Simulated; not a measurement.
Cs2LiAlF6 in space group P-3m1 (No. 164; Cs on 2d, Li on 1a, Al on 1b, F on 6i) under volume change, r²SCAN in a plane-wave PAW code, shape and atoms relaxed at each volume.

```
V (Å³/atom)  E − E(relaxed) (meV/atom)  P (GPa)  gap on the k-mesh (eV)
-----------  -------------------------  -------  ----------------------
15.022                            15.2     3.66                    8.87
15.517                             ___      ___                     ___
16.013                             ___      ___                     ___
16.508                             0.0     0.00                    8.15
17.003                             1.3    -0.77                    7.93
17.498                             4.7    -1.43                    7.73
17.994                             9.9    -1.93                    7.54
```

Question: Complete the blanks.

Answer: 
- 15.517, E − E(relaxed) (meV/atom): 6.3
- 15.517, P (GPa): 2.17
- 15.517, gap on the k-mesh (eV): 8.62
- 16.013, E − E(relaxed) (meV/atom): 1.5
- 16.013, P (GPa): 0.97
- 16.013, gap on the k-mesh (eV): 8.38

Question: What does a third-order Birch–Murnaghan fit give for V₀, B₀ and B′?

Answer: V₀ = 16.51 Å³/atom, B₀ = 29.1 GPa, B′ = 6.1.

Question: How does the gap respond to pressure near equilibrium?

Answer: dE_g/d ln V ≈ -7.4 eV, so dE_g/dP = −(dE_g/d ln V)/B₀ ≈ 250 meV/GPa (for the gap sampled on this mesh).

The first step of the workflow began from a Materials Project structure, measured or hypothetical; the Crystallography Open Database copy checked does not list it. Whether it is the stable phase at ambient conditions was not checked. The r²SCAN relaxation kept the symmetry of its start; whether a distortion lowers the energy is not shown. Scalar-relativistic: spin–orbit coupling is off unless named, which matters more the heavier the elements.

Potentials: the later of the program's two PAW sets.
